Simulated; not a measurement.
Cr2CO2:
```xyz
5
Lattice="2.8938 0.0000 0.0000 -1.4469 2.5061 0.0000 0.0000 0.0000 35.0000" Properties=species:S:1:pos:R:3 pbc="T T F"
O      0.0000     1.6707    15.2950
Cr     1.4469     0.8354    16.2155
C      0.0000     0.0000    17.5000
Cr     0.0000     1.6707    18.7845
O      1.4469     0.8354    19.7050
```
The run is spin-polarised.
The layer is periodic in x and y and isolated along z.

Relaxed with PBE.

Problem. All from DFT-PBE with PAW potentials, unless another level is named. Give the magnetic order.

Solution. ferromagnetic.

Problem. Next, the net moment?

Solution. 0.80 μB per atom.

Space group P-3m1 (M2XT2 MXene (fcc sites)-type). The layer was typed in or built on a layer type; whether it exists free-standing was not checked. The PBE relaxation kept the symmetry of its start; whether a distortion lowers the energy is not shown. The final state is ferromagnetic, chosen from 4 collinear starts compared on coarse meshes (ties went to the first, and starts can fall back to one state), not a proven ground state. No Hubbard U is applied.

Potentials: the later of the program's two PAW sets.
